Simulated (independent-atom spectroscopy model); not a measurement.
Photoelectron survey of Ba₂CuWO₆

Material: Ba₂CuWO₆, density 7.678 g/cm³ (from a cell in the Crystallography Open Database). Simulated survey. Each area is atoms × Dirac-Hartree-Slater cross section × dipole angular factor (unpolarised light) × TPP-2M mean free path, with flat transmission and tabulated elemental binding energies, so there are no chemical shifts. The TPP-2M gap parameter is set to 0, which shortens the paths if the solid is an insulator. Listed are full shells bound by more than 14 eV, with kinetic energy above 150 eV and area above 1 % of the strongest (a doublet is listed only if both partners pass the cuts on binding and kinetic energy, and then whole if its stronger partner passes 1 %); Auger lines and the 2s levels of N, O and F are left out, and shallow levels are bands in real solids.

Conditions: photon energy 1486.7 eV, 54.7° between source and analyser.

| binding energy (eV) | assignment | relative intensity |
| --- | --- | --- |
| 14.8 | Ba 5p3/2 | 2.7 |
| 17.0 | Ba 5p1/2 | 1.4 |
| 30.3 | Ba 5s | 1.4 |
| 31.4 | W 4f7/2 | 18.3 |
| 33.6 | W 4f5/2 | 14.4 |
| 36.8 | W 5p3/2 | 2.7 |
| 45.3 | W 5p1/2 | 1.2 |
| 75.1 | Cu 3p3/2 | 5.4 |
| 75.6 | W 5s | 1.3 |
| 77.3 | Cu 3p1/2 | 2.8 |
| 89.9 | Ba 4d5/2 | 22.6 |
| 92.6 | Ba 4d3/2 | 15.7 |
| 122.5 | Cu 3s | 3.1 |
| 178.6 | Ba 4p3/2 | 16.9 |
| 192.0 | Ba 4p1/2 | 8.2 |
| 243.5 | W 4d5/2 | 28.9 |
| 253.5 | Ba 4s | 6.7 |
| 255.9 | W 4d3/2 | 19.8 |
| 423.6 | W 4p3/2 | 13.9 |
| 490.4 | W 4p1/2 | 5.4 |
| 532.0 | O 1s | 42.9 |
| 594.1 | W 4s | 4.3 |
| 780.5 | Ba 3d5/2 | 100.0 |
| 795.7 | Ba 3d3/2 | 68.1 |
| 932.7 | Cu 2p3/2 | 27.6 |
| 952.3 | Cu 2p1/2 | 13.9 |
| 1063.0 | Ba 3p3/2 | 33.2 |
| 1096.7 | Cu 2s | 7.4 |
| 1137.0 | Ba 3p1/2 | 13.5 |
| 1293.0 | Ba 3s | 6.9 |
